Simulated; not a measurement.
The cell below belongs to a search over invented structures; it isn't taken from experiment.

Input and command of a plane-wave DFT calculation:

```yaml
crystal:
  lattice:
    - [6.45245473, 0.0, 0.0]
    - [-3.22622737, 5.58798971, 0.0]
    - [0.0, 0.0, 4.3998006]
  atoms:
    - { symbol: Ga, position: [0.5, 0.0, 0.5] }
    - { symbol: Ga, position: [0.0, 0.5, 0.5] }
    - { symbol: Ga, position: [0.5, 0.5, 0.5] }
    - { symbol: Ga, position: [0.0, 0.0, 0.5] }
    - { symbol: Ir, position: [0.33333333, 0.66666667, 0.0] }
    - { symbol: Ir, position: [0.66666667, 0.33333333, 0.0] }
    - { symbol: Ir, position: [0.33333333, 0.66666667, 0.5] }
    - { symbol: Ir, position: [0.66666667, 0.33333333, 0.5] }
basis:
  ecutwfc: 420
kpoints:
  mp_grid: { grid: [3, 3, 4] }
hamiltonian:
  xc: pbe
scf:
  occupations: { method: gaussian, width: 0.2 }
  lower_state_search: "off"
output:
  forces: true
  stress: true
  eigenvalues: true
relax:
  adjacent_minimum: "off"
  f_tol: 0.08
  max_steps: 16
  cell: { stress_tol: 0.8 }
```

```bash
dft run input.yaml --threads 1 --pin off --max-ram 2560MiB --backend cpu --events-out ev --progress --plain --runs-dir out
```

Processor: Arm Neoverse V1, 1 thread, on a host shared with other jobs.

Problem. How long does it run, and how much memory does it take?

Solution. About 120 s, peak memory 0.57 GiB. It solves 72 bands at 9 k points (after reduction by symmetry) with about 5373 plane waves (on the last cell), in 89 SCF iterations over 12 ionic steps.
